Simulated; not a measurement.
### Question
Each is relaxed and computed with PBEsol in a plane-wave PAW code. Which is the only one with a gap?
(A) Ti3AlC, anti-perovskite
(B) Ti5Si, R32 (Ti on 6c, Ti on 9d, Si on 3b)
(C) CaTiO3, R3c (Ca on 6a, Ti on 6a, O on 18b)
(D) Ti2C, R-3m (Ti on 6c, C on 3b)

### Answer
C, CaTiO3, R3c (Ca on 6a, Ti on 6a, O on 18b). CaTiO3: gap 2.85 eV (indirect); Ti5Si: metal; Ti3AlC: metal; Ti2C: metal. Typed or built starts, not in the databases checked: CaTiO3, R3c (Ca on 6a, Ti on 6a, O on 18b). Standing as an ambient phase not checked: Ti5Si, R32 (Ti on 6c, Ti on 9d, Si on 3b); Ti3AlC, anti-perovskite; Ti2C, R-3m (Ti on 6c, C on 3b). Began spin-polarised and lost the moments: CaTiO3, R3c (Ca on 6a, Ti on 6a, O on 18b). All cells were relaxed under the symmetry of their starts (and spin orders); stability against distortions was not tested throughout. Rows with no word on spin ran without spin polarisation.

Potentials: the later of the program's two PAW sets.
